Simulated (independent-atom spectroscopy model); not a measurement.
# X-ray reflectivity of HfN / SrTiO₃ / Ta / MgO

Calculated: specular X-ray reflectivity by Parratt recursion with Névot-Croce roughness and Henke factors; no beam divergence or background; θ is the grazing angle of incidence, not 2θ. Photon energy 10000 eV; layers from the top.

```csv
layer,density (g/cm³),thickness (nm),roughness of its top (nm)
HfN,12.41,50.1,0.5
SrTiO₃,4.79,35.9,0.54
Ta,15.66,1.63,0.54
MgO,3.58,substrate,0.54
```

(θ (°), log₁₀ R): (0.060, -0.02), (0.070, -0.03), (0.080, -0.03), (0.090, -0.03), (0.100, -0.04), (0.110, -0.04), (0.120, -0.05), (0.130, -0.05), (0.140, -0.05), (0.150, -0.06), (0.160, -0.06), (0.170, -0.07), (0.180, -0.07), (0.190, -0.08), (0.200, -0.09), (0.210, -0.09), (0.220, -0.10), (0.230, -0.11), (0.240, -0.12), (0.250, -0.13), (0.260, -0.14), (0.270, -0.15), (0.280, -0.16), (0.290, -0.18), (0.300, -0.20), (0.310, -0.22), (0.320, -0.26), (0.330, -0.30), (0.340, -0.36), (0.350, -0.44), (0.360, -0.54), (0.370, -0.65), (0.380, -0.76), (0.390, -0.85), (0.400, -0.95), (0.410, -1.04), (0.420, -1.12), (0.430, -1.14), (0.440, -1.25), (0.450, -1.38), (0.460, -1.35), (0.470, -1.41), (0.480, -1.50), (0.490, -1.52), (0.500, -1.66), (0.510, -1.74), (0.520, -1.59), (0.530, -1.65), (0.540, -1.92), (0.550, -1.90)

The reflectivity stays below one half from 0.34° on. Away from its ends the grid shows 3 minima deeper than 0.02 in log₁₀ R, and log₁₀ R is -1.9 at 0.55°.
